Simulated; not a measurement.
A distorted cell of HgS (zinc blende):

```yaml
crystal:
  lattice:
    - [0.00000, 2.96417, 2.96417]
    - [2.96417, 0.00000, 2.96417]
    - [2.96417, 2.96417, 0.00000]
  atoms:
    - { symbol: S, position: [0.75000, 0.75000, 0.75000] }
    - { symbol: Hg, position: [0.10391, 0.89609, 0.89609] }
```

Level of theory: r2SCAN (plane waves to 500 eV, PAW, scalar-relativistic). k mesh 8×8×8 (Γ-centred), Fermi-Dirac smearing 0.05 eV. E stands for the smeared free energy. Stress and pressure are positive under compression. With partly filled bands, energies and forces of such displacements shift with the k mesh and the smearing. At this level the bands of HgS touch or barely overlap. HgS was relaxed with its symmetry unable to fall. Spin-orbit coupling is left out, though Hg is heavy.

What forces act on the atoms (eV/Å, Cartesian)?


```tsv
atom	Fx	Fy	Fz
S1	-1.373	0.000	0.000
Hg2	1.373	0.000	0.000
```

What is the stress tensor (GPa)?


```
    1.9      0.0      0.0
    0.0      8.8      9.7
    0.0      9.7      8.8
```
The pressure, a third of the trace, is 6.5 GPa.

In it atom 2 sits (-0.616, 0.000, 0.000) Å away from its relaxed site. What is its energy relative to the relaxed cell?

427 meV/cell.

(For displaced atoms, the force is minus the slope of the energy, and its curvature is a force constant, which sets phonon frequencies.)
